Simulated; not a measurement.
The end point of a relaxation of Pb. Space group P6₃/mmc (No. 194), hcp (Mg type). Computed with PBEsol (plane waves to 420 eV, PAW, scalar-relativistic).

```cif
data_Pb2
_chemical_formula_sum 'Pb2'
_space_group_name_H-M_alt 'P63/mmc'
_space_group_IT_number 194
_space_group_name_Hall '-P 6c 2c'
_cell_length_a 3.47215
_cell_length_b 3.47215
_cell_length_c 5.72792
_cell_angle_alpha 90.000
_cell_angle_beta 90.000
_cell_angle_gamma 120.000
loop_
_atom_site_label
_atom_site_type_symbol
_atom_site_symmetry_multiplicity
_atom_site_Wyckoff_symbol
_atom_site_fract_x
_atom_site_fract_y
_atom_site_fract_z
_atom_site_occupancy
Pb1 Pb 2 c 0.33333 0.66667 0.25000 1
```

For Pb, the volume per atom is 29.90 Å³, the band gap comes out as zero (metallic) and the density of states at the Fermi level is about 0.33 states/eV/atom (0.05 eV Fermi–Dirac broadening, 15×15×8 k-mesh). The shortest distances comes out as Pb–Pb 3.47 Å and the k-mesh is 15×15×8.

Band energies at high-symmetry points (eV from the Fermi level; labels of this space group; no spin-orbit coupling), from −5 eV up to 0.8 eV:

```
point                 energies
-----  -----------------------
Γ                        -4.26
M            -2.96 -1.56 -0.47
K       -2.77 -0.54 -0.54 0.69
A                    0.69 0.69
L                  -3.72 -3.72
H      -2.48 -2.48 -1.49 -1.49
```

No spin polarisation in the result.

The run could not lose the symmetry of its start.

All atoms sit on sites fixed by symmetry, so only the cell could relax.

The relaxed structure has the type that Pb is known to take under pressure; here it was relaxed at zero pressure, from a generated start.
